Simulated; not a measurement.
Relaxed Sn (beta-Sn type, space group I4_1/amd):

```
CELL_PARAMETERS angstrom
     -2.97350     2.97350     1.60615
      2.97350    -2.97350     1.60615
      2.97350     2.97350    -1.60615
ATOMIC_POSITIONS crystal
  Sn 0.75000 0.25000 0.50000
  Sn 0.00000 0.00000 0.00000
```

In each cell atom 2 (Sn, nearest neighbour Sn at 3.080 Å; its periodic images, 3.21 Å or more away, move with it) moves by s·(-0.965, 0.000, -0.261) (towards the nearest neighbour), the rest being held.

Level of theory: PBE (plane waves to 420 eV, PAW, scalar-relativistic). k mesh 13×13×13 (Γ-centred), Fermi-Dirac smearing 0.05 eV. Energies are smeared free energies. With partly filled bands, energies and forces of such displacements shift with the k mesh and the smearing. F⊥ is the part of the force across the line. Sn was relaxed with its symmetry unable to fall. ΔE is measured from the undisplaced structure.

### Question
Predict the ΔE (meV/cell) and |F⊥| (eV/Å) at s (Å) = -0.372, -0.124, 0.124, 0.496, 0.620.

### Answer
```json
[
 {"s (Å)": "-0.372", "ΔE (meV/cell)": "204", "|F⊥| (eV/Å)": "0.667"},
 {"s (Å)": "-0.124", "ΔE (meV/cell)": "22", "|F⊥| (eV/Å)": "0.123"},
 {"s (Å)": "0.124", "ΔE (meV/cell)": "25", "|F⊥| (eV/Å)": "0.061"},
 {"s (Å)": "0.496", "ΔE (meV/cell)": "572", "|F⊥| (eV/Å)": "0.054"},
 {"s (Å)": "0.620", "ΔE (meV/cell)": "1057", "|F⊥| (eV/Å)": "0.021"}
]
```

(For displaced atoms, the force is minus the slope of the energy, and its curvature is a force constant, which sets phonon frequencies.)
